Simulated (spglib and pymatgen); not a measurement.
Space group I-4 (No. 82); a = 5.5615 Å, b = 5.5615 Å, c = 10.9532 Å, α = 90.00°, β = 90.00°, γ = 90.00°

| atom | site | symmetry | x | y | z |
|---|---|---|---|---|---|
| Zn | 2b | -4.. | 0.0000 | 0.0000 | 0.5000 |
| Ga | 2d | -4.. | 0.5000 | 0.0000 | 0.2500 |
| Ga | 2a | -4.. | 0.0000 | 0.0000 | 0.0000 |
| Se | 8g | 1 | 0.2357 | 0.2572 | 0.1322 |

All Zn atoms are moved by 0.15 Å along [111], the rest is kept.

Problem. Give the symmetry of the changed crystal and its independent sites.

Solution. Triclinic, point group 1 (order 1, from 4), Pearson symbol aP7. (No energy is implied.) Sites in one of the equivalent settings:

Space group P1 (No. 1); a = b = 5.5615 Å, c = 6.7423 Å, α = β = 114.36°, γ = 90.00°

| atom | site | symmetry | x | y | z |
|---|---|---|---|---|---|
| Zn | 1a | 1 | 0.5000 | 0.5000 | 0.0222 |
| Ga | 1a | 1 | 0.7500 | 0.2500 | 0.5000 |
| Ga | 1a | 1 | 0.0000 | 0.0000 | 0.0000 |
| Se | 1a | 1 | 0.6106 | 0.1035 | 0.7356 |
| Se | 1a | 1 | 0.3679 | 0.3894 | 0.2644 |
| Se | 1a | 1 | 0.1251 | 0.6321 | 0.7356 |
| Se | 1a | 1 | 0.8965 | 0.8749 | 0.2644 |

Structure: Materials Project mp-15776, relaxed with DFT. Worked out with spglib and pymatgen to 0.01 Å.
